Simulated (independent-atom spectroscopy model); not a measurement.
**X-ray reflectivity of CaF₂ / Ti / CeO₂ / GaN**

Simulated: specular X-ray reflectivity by Parratt recursion with Névot-Croce roughness and Henke factors; no beam divergence or background; θ is the grazing angle of incidence, not 2θ. Photon energy 8047.8 eV; layers from the top.

```
layer  density (g/cm³)  thickness (nm)  roughness of its top (nm)
 CaF₂             2.89             1.6                       0.53
   Ti             4.24            4.44                       0.53
 CeO₂             6.16            14.9                       0.17
  GaN             6.15       substrate                       0.94
```

(θ (°), log₁₀ R): (0.100, -0.02), (0.150, -0.04), (0.200, -0.06), (0.250, -0.10), (0.300, -0.21), (0.350, -0.78), (0.400, -1.49), (0.450, -2.32), (0.500, -2.43), (0.550, -2.88), (0.600, -2.89), (0.650, -2.67), (0.700, -2.74), (0.750, -2.93), (0.800, -3.00), (0.850, -3.02), (0.900, -3.18), (0.950, -3.47), (1.000, -3.77), (1.050, -3.98), (1.100, -4.30), (1.150, -5.02), (1.200, -6.66), (1.250, -5.20), (1.300, -4.94), (1.350, -4.74), (1.400, -4.57), (1.450, -4.51), (1.500, -4.57), (1.550, -4.70), (1.600, -4.83), (1.650, -4.99), (1.700, -5.24), (1.750, -5.64), (1.800, -6.26), (1.850, -6.59), (1.900, -6.07), (1.950, -5.70), (2.000, -5.48), (2.050, -5.36), (2.100, -5.32), (2.150, -5.32), (2.200, -5.35), (2.250, -5.42), (2.300, -5.52), (2.350, -5.67), (2.400, -5.87), (2.450, -6.12), (2.500, -6.43), (2.550, -6.73), (2.600, -6.80), (2.650, -6.62), (2.700, -6.43), (2.750, -6.29), (2.800, -6.20), (2.850, -6.16), (2.900, -6.16), (2.950, -6.18), (3.000, -6.23), (3.050, -6.31)

The reflectivity stays below one half from 0.35° on. Away from its ends the grid shows 4 minima deeper than 0.02 in log₁₀ R, and log₁₀ R is -6.3 at 3.05°.
